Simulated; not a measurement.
ZnSnP$_{2}$ (chalcopyrite)

```yaml
crystal:
  lattice:
    - [-2.85117, 2.85117, 5.71777]
    - [2.85117, -2.85117, 5.71777]
    - [2.85117, 2.85117, -5.71777]
  atoms:
    - { symbol: Zn, position: [0.75000, 0.25000, 0.50000] }
    - { symbol: Zn, position: [0.00000, 0.00000, 0.00000] }
    - { symbol: Sn, position: [0.25000, 0.75000, 0.50000] }
    - { symbol: Sn, position: [0.50000, 0.50000, 0.00000] }
    - { symbol: P, position: [0.10277, 0.12500, 0.47777] }
    - { symbol: P, position: [0.64723, 0.62500, 0.52223] }
    - { symbol: P, position: [0.37500, 0.89723, 0.02223] }
    - { symbol: P, position: [0.87500, 0.35277, 0.97777] }
```

This relaxed cell (volume V₀) is scaled evenly in all directions, its shape held. The atoms relax within the cell's symmetry.

Level of theory: PBE (plane waves to 420 eV, PAW, scalar-relativistic). k mesh 8×8×8 (Γ-centred), Fermi-Dirac smearing 0.05 eV. The energy includes the smearing's −TS. Compression counts positive. With the shape held, the modulus is that of even scaling; a crystal free to change shape is softer. Relaxed ZnSnP2 has the space group of a phase filed in the COD or a table of measured cells, and wasn't matched to it further. ZnSnP2 was relaxed with its symmetry unable to fall. The zero of ΔE is the relaxed starting cell.

```tsv
V (Å³/atom)	ΔE (meV/atom)
20.916	57.2
21.304	38.4
21.691	23.8
22.078	12.9
22.466	5.6
22.853	1.4
23.240	0.0
23.628	1.3
24.015	withheld
24.402	10.7
24.790	18.5
25.177	28.1
25.564	39.3
```

Q: Fit a third-order Birch-Murnaghan form (E₀, V₀, B₀, B₀′ free) to the given rows and predict ΔE at V = 24.015.

A: Least squares on the 12 given rows: ΔE = E₀ + (9V₀B₀/16)·y²·[2 + (B₀′ − 4)y], y = (V₀/V)^(2/3) − 1, with V₀ = 23.241 Å³/atom, B₀ = 64.74 GPa (160.2 GPa = 1 eV/Å³; the term in eV is multiplied by 1000), B₀′ = 4.58, E₀ = 0.02 meV/atom; root-mean-square residual 0.03 meV/atom. At 24.015 the fit gives 4.9 meV/atom; the calculation gives 4.9 meV/atom, the same to the digits shown. For the pressure the fit gives -1.97 GPa against the computed -1.97 GPa.

(A scan under strain: stresses follow from slopes of the energy per volume, elastic moduli from its curvatures.)
